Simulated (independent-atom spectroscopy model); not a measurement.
## Angle-resolved photoemission from 1.6 nm Rh on SiC

Simulated: angle-resolved photoelectron peak ratio of a uniform film on a substrate, with effective attenuation lengths from TPP-2M inelastic mean free paths (nominal band gaps) corrected for elastic scattering by the single-scattering albedo, Dirac-Hartree-Slater cross sections, magic-angle geometry in the dipole approximation. Angles are from the surface normal. Film Rh (11.37 g/cm³) on SiC (3.21 g/cm³), photon energy 1486.7 eV, peaks Rh 3d5/2 (film) and C 1s (substrate).

Attenuation lengths: 1.27 nm for the film peak in the film, 1.29 nm for the substrate peak in the film and 2.32 nm in the substrate.

The ratio is R = R∞·[1 − exp(−d/(L_f cos θ))]/exp(−d/(L_s cos θ)), with L_f and L_s the first two lengths and R∞ = 6.250 the ratio of the bulk signals, which holds the third.

| emission angle (°) | film/substrate ratio |
| --- | --- |
| 0 | 15.5 |
| 10 | 15.9 |
| 20 | 17.3 |
| 30 | 20.1 |
| 40 | 25.5 |
| 45 | 30.1 |
| 50 | 37.1 |
| 55 | 48.4 |
